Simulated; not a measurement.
A starting guess for WC:

```xyz
8
Lattice="6.0990 0.0000 0.0000 0.0000 3.2699 0.0000 0.0000 0.0000 4.4984" Properties=species:S:1:pos:R:3 pbc="T T T"
W      1.0978     0.8175     0.5623
W      1.9517     2.4524     2.8115
W      5.0012     2.4524     3.9361
W      4.1473     0.8175     1.6869
C      0.2196     0.8175     2.7440
C      2.8299     2.4524     0.4948
C      5.8794     2.4524     1.7544
C      3.2691     0.8175     4.0035
```

**Question.** What pressure and largest force component does PBE (plane waves, PAW) find here?

**Answer.** -26.9 GPa and 0.73 eV/Å.

**Question.** Cell and atoms are relaxed under the start's symmetry. What changes?

**Answer.** The volume shrinks by 1.4 % and the energy changes by -724 meV/atom; space group Pnma. Structure at the end of this first relaxation, on a coarse k-mesh:
```xyz
8
Lattice="5.4118 0.0000 0.0000 0.0000 3.9860 0.0000 0.0000 0.0000 4.1013" Properties=species:S:1:pos:R:3 pbc="T T T"
W      1.1420     0.9965     0.4057
W      1.5639     2.9895     2.4564
W      4.2698     2.9895     3.6957
W      3.8479     0.9965     1.6450
C      0.6745     0.9965     2.4244
C      2.0314     2.9895     0.3737
C      4.7373     2.9895     1.6770
C      3.3804     0.9965     3.7276
```

The cell is a constructed one: a structure type filled with these elements; neither database checked (COD, Materials Project) lists it. It is not the phase usual at ambient conditions (space group No. 187). The PBE relaxation kept the symmetry of its start; its stability against distortions is not shown here. The run is not spin-polarised. Spin–orbit coupling is left out wherever it is not named.

Potentials: the later of the program's two PAW sets.
